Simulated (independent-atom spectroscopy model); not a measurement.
Na₂YbCdSb₂: electron backscattering and penetration

Material: Na₂YbCdSb₂, density 5.609 g/cm³ (from a DFT-relaxed cell). Monte Carlo simulation with 6000 electron tracks, free-atom Dirac elastic cross sections and the Joy-Luo stopping power; no straggling, secondaries or channelling.

Beam tilt 0° from the normal.

```
beam (keV)  backscatter coefficient  mean exit energy / beam energy  depth holding 99 % of tracks (nm)  median deposition depth (nm)  radius holding 90 % of exits (nm)
         3                     0.37                            0.73                                100                            29                                 46
        15                     0.40                            0.74                               1100                           320                                570
        25                     0.41                            0.75                               2500                           720                               1300
```

Run: 1.2 s of CPU time on 1 thread of Intel(R) Xeon(R) Processor @ 2.60GHz (shared host), peak memory 0.87 GiB.
